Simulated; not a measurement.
Ge₂H:
```
CELL_PARAMETERS angstrom
      4.06832     0.00000     0.00000
      0.00000     7.87646     0.00000
      0.00000     0.00000    41.00000
ATOMIC_POSITIONS crystal
  H  0.00000 0.60748 0.42133
  Ge 0.00000 0.70440 0.45439
  H  0.00000 0.07411 0.41140
  Ge 0.00000 0.01970 0.44782
  Ge 0.50000 0.64076 0.48689
  Ge 0.50000 0.10599 0.47750
  Ge 0.50000 0.89401 0.52250
  Ge 0.50000 0.35924 0.51311
  H  0.00000 0.92589 0.58860
  Ge 0.00000 0.98030 0.55218
  H  0.00000 0.39252 0.57867
  Ge 0.00000 0.29560 0.54561
```
The layer is periodic in x and y and isolated along z.

Relaxed with PBE.

Task: All from PBE in a plane-wave PAW code, unless another level is named. Give the band gap.

Result: 1.10 eV (indirect).

Task: What about the gap with spin–orbit coupling?

Result: 1.09 eV.

Task: What about the electron affinity (Kohn–Sham)?

Result: 3.64 eV.

Task: What about the electron effective mass with spin–orbit coupling, in the valley at X?

Result: 0.44 along x, 0.088 along y (mₑ).

Space group P2/m (H-ended (001) 2×1 sheet of 4 planes). The layer was typed in or built on a layer type; whether it exists free-standing was not checked. Symmetry was held in the PBE relaxation; whether a distortion lowers the energy is not shown. Scalar-relativistic: spin–orbit coupling is off unless named, which matters more the heavier the elements.

Potentials: the later of the program's two PAW sets.
